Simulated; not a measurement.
Input:

ScF3:
```yaml
crystal:
  lattice:
    - [4.06285, 0.00000, 0.00000]
    - [0.00000, 4.06285, 0.00000]
    - [0.00000, 0.00000, 4.06285]
  atoms:
    - { symbol: Sc, position: [0.00000, 0.00000, 0.00000] }
    - { symbol: F, position: [0.50000, 0.00000, 0.00000] }
    - { symbol: F, position: [0.00000, 0.50000, 0.00000] }
    - { symbol: F, position: [0.00000, 0.00000, 0.50000] }
```

This is the PBE-relaxed structure.

Question: All from PBE in a plane-wave PAW code, unless another level is named. Predict the electron effective mass, band 2 of 3 at the edge.

Answer: 1.1 along [100], 2.1 along [110], 1.6 along [111] (mₑ).

Question: Predict the valence-band maximum.

Answer: at R.

Question: Next, the weight of the valence-edge state by species (Voronoi cells)?

Answer: F 100 %.

Space group Pm-3m (ReO3 type). The workflow started from an entry of the Crystallography Open Database (COD, 300 K), which files this formula under 4 space groups. Whether it is the stable phase at ambient conditions was not checked. The PBE relaxation kept the symmetry of its start; whether a distortion lowers the energy is not shown. No spin polarisation was allowed.

Potentials: the later of the program's two PAW sets.

Edges and masses are those of Kohn–Sham bands, whose gap is no quasiparticle gap.
